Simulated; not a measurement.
NbAs (NbAs type, space group I4_1md)

```cif
data_As4Nb4
_chemical_formula_sum 'Nb4 As4'
_space_group_name_H-M_alt 'I41md'
_space_group_IT_number 109
_space_group_name_Hall 'I 4bw -2'
_cell_length_a 3.47358
_cell_length_b 3.47358
_cell_length_c 11.74872
_cell_angle_alpha 90.000
_cell_angle_beta 90.000
_cell_angle_gamma 90.000
loop_
_atom_site_label
_atom_site_type_symbol
_atom_site_symmetry_multiplicity
_atom_site_Wyckoff_symbol
_atom_site_fract_x
_atom_site_fract_y
_atom_site_fract_z
_atom_site_occupancy
Nb1 Nb 4 a 0.00000 0.00000 0.74889 1
As1 As 4 a 0.00000 0.00000 0.16711 1
```
(The calculation used a cell of 4 atoms; values per cell refer to that cell.)

Equation-of-state scan: isotropic scaling of the cell above, V₀ being its volume. The atoms relax within the cell's symmetry.

These are PBE (plane waves to 420 eV, PAW, scalar-relativistic) values and carry that method's errors. k mesh 19×19×19 (Γ-centred), Fermi-Dirac smearing 0.05 eV. The energy includes the smearing's −TS. With the shape held, the modulus is that of even scaling; a crystal free to change shape is softer. At this level the bands of NbAs touch or barely overlap. NbAs is run without spin polarisation. NbAs was relaxed with its symmetry unable to fall. Relaxed NbAs has the space group of a phase filed in the COD or a table of measured cells, and wasn't matched to it further. ΔE is measured from the relaxed starting cell. The last digit holds for this mesh only.

```
V (Å³/atom)  ΔE (meV/atom)
-----------  -------------
14.884               316.3
15.593               163.8
16.302                67.2
17.011                15.6
17.720                 0.0
18.428                13.5
19.137                50.3
19.846               105.7
20.555               176.2
```

What is the fitted pressure derivative B₀′?

4.4.

What bulk modulus at fixed cell shape B₀ follows from a third-order Birch-Murnaghan fit?

163 GPa. Check by three points about V = 17.720 Å³/atom, step 1.418: d²E/dV² ≈ (67 − 2·0 + 50) meV / 1.418² = 0.0582 eV/Å⁶, and V·d²E/dV² × 160.2 = 165 GPa.

(A scan under strain: stresses follow from slopes of the energy per volume, elastic moduli from its curvatures.)
